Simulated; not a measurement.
According to the unnamed program at the PBE level (PAW), RuSe₂ in the cubic phase (Pa-3; Ru on 4a, Se on 8c) relaxes to a = 5.998 Å. Ru has 6 nearest neighbours from 2.49 Å (octahedral); Se has 4 nearest neighbours from 2.49 Å (tetrahedral). Against the elements it lies at -417 meV/atom, with no fitted shifts.

It is gapped at this level: 0.26 eV (indirect). The valence maximum lies on the Γ–X line, 82 % of the way from Γ and the conduction minimum at Γ.

The workflow started from a Materials Project entry (that database holds measured and hypothetical structures alike); the Crystallography Open Database files this formula in space group No. 205, but the cells were not matched. Its standing as an ambient phase is unchecked. The cell was relaxed with PBE under the symmetry of its start; whether a distortion lowers the energy is not shown. No spin polarisation was allowed. The references are the lowest solids computed at this level, not always the standard phases. Scalar-relativistic: spin–orbit coupling is off unless named, which matters more the heavier the elements.

Potentials: the earlier of the program's two PAW sets.
